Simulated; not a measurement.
**How far is this Al₂GaN₃ from the hull?**

All numbers below come from DFT PBE, scalar-relativistic, plane waves, PAW. Settings: cutoff 420 eV, Γ-centred meshes spaced at most about 0.3 Å⁻¹ (2π included), Gaussian smearing. No spin polarisation.

Formation energies are uncorrected and refer to the elements' standard structures at the same level (N₂ as a molecule).

All energies are static (0 K, no zero-point motion).

The competitors are the elements and 8 reference phases of this chemical system (from databases or known types: Al2GaN3, Al3Ga, Al3GaN4, AlGa3, AlGa3N4, AlGaN2, AlN, GaN), relaxed at the same level; other known phases may be missing.

The candidate was reached from: Al and Ga ordered on wurtzite sites.

```yaml
crystal:
  lattice:
    - [5.46853, 0.00000, 0.00000]
    - [-2.73426, 4.73588, 0.00000]
    - [0.00000, 0.00000, 5.10316]
  atoms:
    - { symbol: Al, position: [0.66880, 0.00000, 0.99726] }
    - { symbol: Al, position: [0.33120, 0.33120, 0.99726] }
    - { symbol: Al, position: [0.00000, 0.66880, 0.99726] }
    - { symbol: Al, position: [0.00000, 0.00000, 0.49864] }
    - { symbol: Ga, position: [0.66667, 0.33333, 0.49852] }
    - { symbol: Ga, position: [0.33333, 0.66667, 0.49852] }
    - { symbol: N, position: [0.67553, 0.00000, 0.37155] }
    - { symbol: N, position: [0.32447, 0.32447, 0.37155] }
    - { symbol: N, position: [0.00000, 0.67553, 0.37155] }
    - { symbol: N, position: [0.00000, 0.00000, 0.87386] }
    - { symbol: N, position: [0.66667, 0.33333, 0.88702] }
    - { symbol: N, position: [0.33333, 0.66667, 0.88702] }
```

Q: Where does it stand against these competitors?

A: Not stable. Its formation energy is -1.054 eV/atom. The lowest competing mixture at this composition is this:

```csv
phase,space group,source,share of atoms,ΔE_f (eV/atom)
AlN,P6_3mc (No. 186),COD,0.6667,-1.368
GaN,P6_3mc (No. 186),Materials Project,0.3333,-0.443
```

The mixture lies at -1.060 eV/atom, and the candidate lies 6 meV/atom above it. The candidate matches no cell in the subsets of the Crystallography Open Database and the Materials Project at hand. Such a margin is small enough for a metastable phase. Whether it is a true minimum wasn't tested by phonons.
